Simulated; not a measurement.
SiC (CsCl type, space group No. 221), the unnamed program at the PBEsol level (PAW), all energies at zero smearing, with the estimated change up to a 700 eV cutoff added, with one set of potentials and settings (totals compare only within such a set). Cell of 2 atoms (1 Si, 1 C): -864.719 eV.

```
element                reference phase  E (eV/atom)
-------  -----------------------------  -----------
Si          Fd-3m, 2 atoms in the cell    -621.4938
C        P6_3/mmc, 4 atoms in the cell    -246.6953
```

Formation energy per atom, worked out: (-864.719 − 1×(-621.4938) − 1×(-246.6953))/2 = 1.735 eV/atom (167 kJ per mol of atoms), at 0 K, without zero-point energy or fitted corrections.

Space group Pm-3m (CsCl type). A made-up cell: these elements were put on the sites of a structure type; neither database checked (COD, Materials Project) lists it. It is not the phase usual at ambient conditions (space group No. 186, 216). Symmetry was held in the PBEsol relaxation. At this level the phase is dynamically unstable (imaginary phonons). The references are the lowest solids computed at this level, not always the standard phases.

Potentials: the earlier of the program's two PAW sets. The files were generated under PBE; for other functionals the program regenerates the frozen cores, and for LDA and PBEsol the local potential too.
